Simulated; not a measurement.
# LiCmO₂ (NaFeO2-type structure)

Method: PBE, scalar-relativistic; collinear spin; PAW, 420 eV, Γ-centred 8×8×8 mesh, 0.05 eV Gaussian smearing; PAW files: the program's generated set soft_2.

```
CELL_PARAMETERS angstrom
1.74537 1.00769 5.13647
-1.74537 1.00769 5.13647
0.00000 -2.01538 5.13647
ATOMIC_POSITIONS crystal
Li 0.50000 0.50000 0.50000
Cm 0.00000 0.00000 0.00000
O 0.25248 0.25248 0.25248
O 0.74752 0.74752 0.74752
```

The start was a prototype's sites filled with these elements, not a measured cell.

The geometry is fixed. Moments are started on Cm in several ways. q is the propagation vector of an order in a doubled cell, in units of this cell's reciprocal vectors; doubled cells take an equivalent mesh or are counted from a ferromagnetic run in the same cell, unless said otherwise. Energies count from the first row, the state in which the cell was relaxed.

The starts:
- ferromagnetic
- no spin polarisation
- antiparallel, q = (0, 0, 1/2)
- antiparallel, q = (0, 1/2, 1/2)
- antiparallel, q = (1/2, 1/2, 1/2)

Question: Which start ends lowest?

Answer: Lowest, alike within 0.5 meV/atom: antiparallel, q = (0, 0, 1/2); antiparallel, q = (0, 1/2, 1/2).

```tsv
start	largest typed moment (μB)	ΔE (meV/atom)	gap on the mesh (eV)	P (GPa)	final spin moments (μB)
ferromagnetic	6.94*	0.0	1.67	0.1	Cm 6.31
no spin polarisation	0.00	1172.2	metal	-12.3	none
antiparallel, q = (0, 0, 1/2)	7.00	-13.7	1.95	-0.7	Cm 6.26, -6.26
antiparallel, q = (0, 1/2, 1/2)	7.00	-13.7	1.92	-0.7	Cm 6.26, -6.26
antiparallel, q = (1/2, 1/2, 1/2)	7.00	-0.2	1.74	0.0	Cm 6.31, -6.31
```

A star marks runs that didn't start from the typed moments alone: they went on from the state of an earlier run.

The atoms aren't at rest in: no spin polarisation (forces up to 0.83 eV/Å); antiparallel, q = (0, 0, 1/2) (forces up to 0.08 eV/Å); antiparallel, q = (0, 1/2, 1/2) (forces up to 0.08 eV/Å), so relaxing would lower these rows.

The row without spin polarisation prices the pairing of the open shell's electrons, not a magnetic ordering energy.

Only orders that fit these small cells were tried, so the real crystal's order may be another.

Hund's first rule gives Cm³⁺ with 7 f electrons 7 unpaired spins, a spin moment of 7 μB; the run has 6.26 μB on Cm (atomic spheres) and 7.22 f electrons on orthogonalised orbitals. The moment is close to the ion's, so in this run the shell is localised and nearly fully polarised.

Semilocal functionals without a U place occupied f levels too high and empty ones too low, so gaps that touch them come out too small. Spin–orbit coupling is left out. Site moments are of spin, integrated over atomic spheres.

The open shells may stand above their lowest state.

Run times: 7 of the runs behind this (inputs of 4 to 8 atoms) took 4.2 s to 2.6 min of wall time each (median 17 s), on 2 threads (processor not recorded). For example: PBE fixed-volume relaxation (4 atoms), 13 s; PBE single point (5 runs, 4 to 8 atoms), 4.2 to 56 s each. Each time covers all that its run computed. The program was a development build.
